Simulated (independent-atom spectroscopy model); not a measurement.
## Simulated characterisation of RbTe

Density 4.389 g/cm³ (from a DFT-relaxed cell); formula mass 213 g/mol; mass fractions Rb 40.1 %, Te 59.9 %.

**Photoelectron survey.** Simulated without chemical shifts from Dirac-Slater cross sections, dipole angular factors and TPP-2M paths; analyser transmission is flat. The TPP-2M gap parameter is set to 0, which shortens the paths if the solid is an insulator. Listed are full shells bound by more than 14 eV, with kinetic energy above 150 eV and area above 1 % of the strongest (a doublet is listed only if both partners pass the cuts on binding and kinetic energy, and then whole if its stronger partner passes 1 %); Auger lines and the 2s levels of N, O and F are left out, and shallow levels are bands in real solids.

Conditions: photon energy 1486.7 eV, 90° between source and analyser.

```
binding energy (eV)  assignment  relative intensity
               15.3    Rb 4p3/2                 3.6
               16.3    Rb 4p1/2                 1.9
               30.5       Rb 4s                 2.3
               40.4    Te 4d5/2                17.5
               41.9    Te 4d3/2                12.2
              103.3       Te 4p                26.3
              112.0    Rb 3d5/2                19.0
              113.0    Rb 3d3/2                13.1
              169.4       Te 4s                 7.8
              239.1    Rb 3p3/2                31.3
              248.7    Rb 3p1/2                16.0
              326.7       Rb 3s                14.1
              573.0    Te 3d5/2               100.0
              583.4    Te 3d3/2                68.6
              820.8    Te 3p3/2                48.8
              870.8    Te 3p1/2                22.0
             1006.0       Te 3s                14.4
```

**X-ray optical constants.** With n = 1 − δ + iβ, δ and β are computed by summing Henke factors over the formula unit; they are rough near edges. The attenuation length counts photoabsorption alone, and no critical angle is given where β exceeds 0.3 δ.

| hν (eV) | δ | β | attenuation length (μm) | critical angle (°) |
| --- | --- | --- | --- | --- |
| 141 | 1.191e-02 | 4.119e-03 | 0.170 | – |
| 145 | 1.074e-02 | 3.991e-03 | 0.170 | – |
| 392.4 | 2.192e-03 | 1.364e-03 | 0.184 | – |
| 524.9 | 1.075e-03 | 6.179e-04 | 0.304 | – |
| 1486.7 | 2.848e-04 | 7.795e-05 | 0.851 | 1.37 |
| 1510 | 2.758e-04 | 7.398e-05 | 0.883 | 1.35 |
| 3910 | 4.478e-05 | 5.313e-06 | 4.75 | 0.542 |
| 6403.8 | 1.824e-05 | 2.542e-06 | 6.06 | 0.346 |
| 6930.3 | 1.568e-05 | 1.909e-06 | 7.46 | 0.321 |
| 12398.4 | 4.879e-06 | 2.209e-07 | 36.0 | 0.179 |

The total electron density is 1.10 per Å³.

**Photon attenuation.** Computed as the mass-weighted sum of elemental attenuation coefficients from the Elam tables.

```
hν (keV)  μ/ρ (cm²/g)  half-value layer (mm)  photo (%)  coherent (%)  incoherent (%)
    1.62         2208               0.000715       99.7           0.3             0.0
   17.48        54.09                 0.0292       97.5           2.4             0.2
      20        38.01                 0.0416       96.9           2.8             0.2
      40        16.02                 0.0986       96.9           2.5             0.7
      50        8.830                  0.179       95.6           3.2             1.3
     150       0.5168                   3.06       71.7           8.1            20.2
     237       0.2107                   7.50       47.2           8.5            44.3
     511      0.08790                   18.0       14.2           4.6            81.1
   661.7      0.07315                   21.6        9.2           3.3            87.5
```

**X-ray fluorescence.** Calculated with the Sherman equation for a thick sample under monochromatic light: primary fluorescence only, ideal detector. Only a fixed set of main lines is modelled (Kα, Kβ; from Sc Lℓ, Lη, Lα, Lβ1-4,6,15, Lγ1-3; from Gd Mα and Mβ, which are rough), and Siegbahn partners within 80 eV are merged at their weighted mean. Lines under 1 keV or 0.3 % are left out.

Conditions: 20.216 keV photons, incidence 90°, take-off 30° from the surface.

```
energy (keV)  assignment  relative intensity  depth (μm)
       3.768    Te Lα1,2                0.36         2.0
      13.375    Rb Kα1,2               100.0          16
      14.958    Rb Kβ1,3                19.2          20
      15.185      Rb Kβ2                 2.3          21
```

The depth is the 1/e sampling depth of each line in this geometry.
